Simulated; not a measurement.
AlN (P6_3mc), relaxed with LDA (plane waves, PAW): a = 3.0783 Å, b = 3.0783 Å, c = 9.9681 Å, α = 90.00°, β = 90.00°, γ = 120.00°.

| Quantity | Value |
|---|---|
| gap (eV) | 3.97 |
| ΔH_f (eV/atom) | -1.66 |
| B₀ by P(V) fit (GPa) | 210 |
| K_Hill (GPa) | 210 |
| G_Hill (GPa) | 125 |
| ε∞ | 4.52 |
| ε0 | 8.44 |
| highest Γ mode, no LO–TO term (cm⁻¹) | 843 |
| electron conductivity mass (mₑ) | 0.44 |
| Θ_D (K) | 932 |

Question: The same phase is relaxed and computed with r²SCAN in the same code. What are the cell and these values now?

Answer: a = b = 3.097 Å, c = 10.034 Å, α = β = 90.00°, γ = 120.00°.

* **gap (eV)**: 4.67
* **ΔH_f (eV/atom)**: -1.61
* **B₀ by P(V) fit (GPa)**: 210
* **K_Hill (GPa)**: 211
* **G_Hill (GPa)**: 133
* **ε∞**: 4.24
* **ε0**: 8.09
* **highest Γ mode, no LO–TO term (cm⁻¹)**: 853
* **electron conductivity mass (mₑ)**: 0.44
* **Θ_D (K)**: 964

Not the usual ambient phase: AlN, P6_3mc (Al on 2a, Al on 2b, N on 2a, N on 2b). All cells were relaxed under the symmetry of their starts (and spin orders); stability against distortions was not tested throughout.

Potentials: the later of the program's two PAW sets.

The program is a plane-wave DFT code.

Formation energies count from the lowest solids of the elements computed at the same level, not from gases.
